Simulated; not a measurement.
## Calculated 93Nb nuclear quadrupole resonance for Nb3Sn

Cell: an entry of the Crystallography Open Database (COD), whose atoms a relaxation with PBE at fixed cell left in place.

```cif
data_Nb3Sn
_symmetry_space_group_name_H-M 'Pm-3n'
_symmetry_Int_Tables_number 223
_cell_length_a 5.2821
_cell_length_b 5.2821
_cell_length_c 5.2821
_cell_angle_alpha 90.000
_cell_angle_beta 90.000
_cell_angle_gamma 90.000
loop_
_atom_site_label
_atom_site_type_symbol
_atom_site_symmetry_multiplicity
_atom_site_Wyckoff_symbol
_atom_site_fract_x
_atom_site_fract_y
_atom_site_fract_z
Nb Nb 6 c 0.2500 0.0000 0.5000
Sn Sn 2 a 0.0000 0.0000 0.0000
```

One atom of each set is listed.

The numbers come from a DFT calculation (PBE, plane waves and PAW, scalar-relativistic, 420 eV cutoff, Γ-centred 6×6×6 k-points, Fermi–Dirac smearing 0.05 eV).

93Nb: I = 9/2, Q = -320.0 mb (year-2017 value). Static lattice, zero field.

(1) Predict the zero-field 93Nb lines of each site.

## Answers

(1) For I = 9/2 and η = 0 the lines are |C_Q|/24 times 1, 2, 3 and 4; η shifts the lowest up most.

```tsv
site	atoms	V_zz (10²¹ V/m²)	C_Q (MHz)	η	line frequencies (MHz)
Nb	6	5.91	-45.7	0.00	1.90, 3.81, 5.71, 7.62
```

An axis of threefold or higher order runs through Nb, so V_zz lies along it and η is zero.

With no gap above 0.1 eV, as in a metal, the gradients can converge slowly in k. Without spin–orbit coupling (the program notes it for Nb and Sn) the gradients can shift by some per cent, and by up to a factor of two, as the program warns.

The run behind this (8 atoms in its input) took 16 s on one thread of Arm Neoverse V2, with a peak memory of 0.53 GiB. The command was `dft run input.yaml --threads 1 --pin off --max-ram 3072MiB --backend cpu --events-out ev --progress --plain --runs-dir out`. The host was shared with other jobs. The program was a development build.
